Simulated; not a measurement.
IrC:
```yaml
crystal:
  lattice:
    - [0.00000, 2.29000, 2.29000]
    - [2.29000, 0.00000, 2.29000]
    - [2.29000, 2.29000, 0.00000]
  atoms:
    - { symbol: Ir, position: [0.00000, 0.00000, 0.00000] }
    - { symbol: C, position: [0.25000, 0.25000, 0.25000] }
```

Relaxed with PBEsol. Special points in fractions of this cell's reciprocal vectors: Γ (0.000, 0.000, 0.000); X (0.500, 0.000, 0.500); U (0.625, 0.250, 0.625); K (0.375, 0.375, 0.750); L (0.500, 0.500, 0.500); W (0.500, 0.250, 0.750).

### Question
List the band energies nearest the Fermi level at these points for DFT-PBEsol with spin–orbit coupling with PAW potentials.

### Answer
In eV from the Fermi level; about four levels below and three above (degenerate sets whole), none deeper than 8.9 eV; points with the same levels are listed once.

| k | below | above |
|---|---|---|
| Γ | -2.46 -2.46 -2.46 -2.46 | 3.41 3.41 6.30 6.30 6.30 6.30 |
| X | -1.34 -1.34 -0.28 -0.28 | 0.68 0.68 0.83 0.83 |
| U | -2.33 -1.79 -0.31 -0.27 | 1.34 1.90 2.34 |
| L | -1.57 -1.57 -0.73 -0.73 | 3.73 3.73 3.77 3.77 |
| W | -2.24 -2.02 -1.04 -0.84 | 1.17 1.19 2.72 |

Space group F-43m (zinc blende). The start of the workflow was typed in or built on a structure type; neither database checked (COD, Materials Project) lists it. Its standing as an ambient phase is unchecked. The cell was relaxed with PBEsol under the symmetry of its start; whether a distortion lowers the energy is not shown. The run is not spin-polarised. Its formation energy is positive at this level, so the cell may be metastable or incomplete.

Potentials: the earlier of the program's two PAW sets. The files were generated under PBE; for other functionals the program regenerates the frozen cores, and for LDA and PBEsol the local potential too.
